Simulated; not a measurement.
TiRu:
Space group Pm-3m (No. 221); a = b = c = 3.066 Å, α = β = γ = 90.00°

```csv
atom,site,symmetry,x,y,z
Ti,1a,m-3m,0.0000,0.0000,0.0000
Ru,1b,m-3m,0.5000,0.5000,0.5000
```

This is the r²SCAN-relaxed structure.

Q: All from r²SCAN (plane waves, PAW), unless another level is named. Estimate the density of states at the Fermi level.

A: 0.23 states/eV per atom (mean over ±0.08 eV).

Q: What about the formation energy from the elements (no fitted shifts)?

A: -0.84 eV/atom.

The first step of the workflow began from a Materials Project structure, measured or hypothetical; the Crystallography Open Database files this formula in space group No. 221, but the cells were not matched. Its standing as an ambient phase is unchecked. The cell was relaxed with r²SCAN under the symmetry of its start; whether a distortion lowers the energy is not shown. No spin polarisation was allowed. The references are the lowest solids computed at this level, not always the standard phases. Spin–orbit coupling is left out wherever it is not named.

Potentials: the later of the program's two PAW sets.
